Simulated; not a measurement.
This guess for AlBN₃ is about to be relaxed.

```
Al B N
1.0
     5.23792    0.00000    0.00000
    -2.61896    4.53617    0.00000
     0.00000    0.00000    4.22543
Al B N
2 2 6
Direct
  0.00000 0.00000 0.50000
  0.00000 0.00000 0.00000
  0.66667 0.33333 0.25000
  0.33333 0.66667 0.75000
  0.33590 0.16795 0.75000
  0.66410 0.83205 0.25000
  0.83205 0.16795 0.75000
  0.16795 0.83205 0.25000
  0.83205 0.66410 0.75000
  0.16795 0.33590 0.25000
```

Level of theory: DFT PBE, scalar-relativistic, plane waves, PAW. Cutoff 420 eV, Gaussian smearing, Γ-centred meshes. Cell and atoms relax first on a coarse mesh and then on a finer one. In between, the cell is made exact in the group found at 0.06 Å. In metals the finer mesh still leaves noise of several meV/atom or more. The steps can't lower the symmetry of their start. No spin polarisation in the relaxation; trial moments died out in a coarse test.

A guess keeps its type if space group and coordination stay and the shape of the cell changes little (axis ratios within about 15 %, angles within 6°); the volume may change.

Question: Does this structure survive the relaxation?

Answer: It doesn't keep its type. The symmetry stays P6_3/mmc (No. 194). The volume per atom shrinks by 10.8 %, from 10.0 to 9.0 Å³. The shortest distance goes from 1.85 Å (Al–N) to 1.70 Å (N–N). The ratio c/a of the conventional cell changes by a factor of 1.69. Counting neighbours within 15 % of an atom's shortest distance, the start has Al 8, B 12, N 2 and the end Al 6, B 6, N 2. In detail, at the end Al has 6 N at 2.06 Å; B is surrounded by 6 N at 2.13 Å; around N lie 2 N at 1.70 Å, 2 Al at 2.06 Å and 2 B at 2.13 Å.

```
Al B N
1.0
     4.22845    0.00000    0.00000
    -2.11423    3.66195    0.00000
     0.00000    0.00000    5.78036
Al B N
2 2 6
Direct
  0.00000 0.00000 0.50000
  0.00000 0.00000 0.00000
  0.66667 0.33333 0.25000
  0.33333 0.66667 0.75000
  0.39921 0.19961 0.75000
  0.60079 0.80039 0.25000
  0.80039 0.19961 0.75000
  0.19961 0.80039 0.25000
  0.80039 0.60079 0.75000
  0.19961 0.39921 0.25000
```

The zero of energy is the elements' standard structures at the same level (N₂ as a molecule); no fitted shifts are applied.

Question: At what energy does it end?

Answer: +1.63 eV/atom. A positive value: parting into the elements would lower its energy.

The last run used a 12×12×8 mesh (in the run's order of axes) for its 10-atom cell and Gaussian smearing of 0.10 eV. Symmetry constrained the relaxation, so the result can be a saddle point. Another cell of AlBN3 relaxed alike, in R3m, lies 1.25 eV/atom lower, so this cell isn't the stable form at this level.

Timing: 6 of the runs behind this (inputs of 5 to 10 atoms; 1 unconverged or failed) lasted 3.4 s to 2.7 min of wall time each (median 65 s), on one thread of AMD EPYC 7R43 (Zen 3). Among them: PBE single point (2 runs, 10 atoms), 3.4 to 13 s each; PBE cell relaxation (3 runs, 5 to 10 atoms), 56 s to 2.7 min each. Launch command: `dft run input.yaml --threads 1 --pin off --max-ram 2560MiB --backend cpu --events-out ev --progress --plain --runs-dir out`. Each time covers all that its run computed. The hosts were shared with other jobs. The program was a development build.
